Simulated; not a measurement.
An input:

Input:
```yaml
crystal:
  lattice:
    - [5.8772893402, 2.0150531411, 0.0]
    - [-5.8772893402, 2.0150531411, 0.0]
    - [-1.2337329865, 0.0, 4.7880046161]
  atoms:
    - { symbol: Fe, position: [0.0, 0.0, 0.0] }
    - { symbol: Fe, position: [0.0, 0.0, 0.5] }
    - { symbol: Fe, position: [0.7969695489, 0.2030304511, 0.6288073497] }
    - { symbol: Fe, position: [0.2030304511, 0.7969695489, 0.3711926503] }
    - { symbol: Ge, position: [0.190011676, 0.809988324, 0.8575114959] }
    - { symbol: Ge, position: [0.809988324, 0.190011676, 0.1424885041] }
    - { symbol: Ge, position: [0.4342991974, 0.5657008026, 0.7083043464] }
    - { symbol: Ge, position: [0.5657008026, 0.4342991974, 0.2916956536] }
kpoints:
  mp_grid: { grid: [11, 11, 9] }
hamiltonian:
  xc: r2scan
  pseudopotentials: { kind: paw }
magnetization: { spin_polarized: true }
scf:
  occupations: { method: gaussian, width: 0.05 }
relax:
  f_tol: 0.01
  max_steps: 60
  cell: { stress_tol: 0.015 }
output: { eigenvalues: true, populations: true }
```

Question: How many symmetry operations and irreducible k-points will the run report?

Answer: 4 operations, 300 of 1089 k-points.

Question: With a cutoff of 500 eV, how many plane waves at Γ?

Answer: 2891.

It took about 70 core-minutes (a rough figure) on shared server cores.

Space group C2/m. The workflow started from a Materials Project entry (that database holds measured and hypothetical structures alike); the Crystallography Open Database copy checked does not list it. COD files the formula under space group No. 198, so this cell is another polymorph or a model. Whether it is the stable phase at ambient conditions was not checked. The r²SCAN relaxation kept the symmetry of its start; its stability against distortions is not shown here. The run started spin-polarised, from site moments not listed in the input above, and ended ferromagnetic, the only order run, not a proven ground state.

Potentials: the later of the program's two PAW sets.

The program is a plane-wave DFT code.
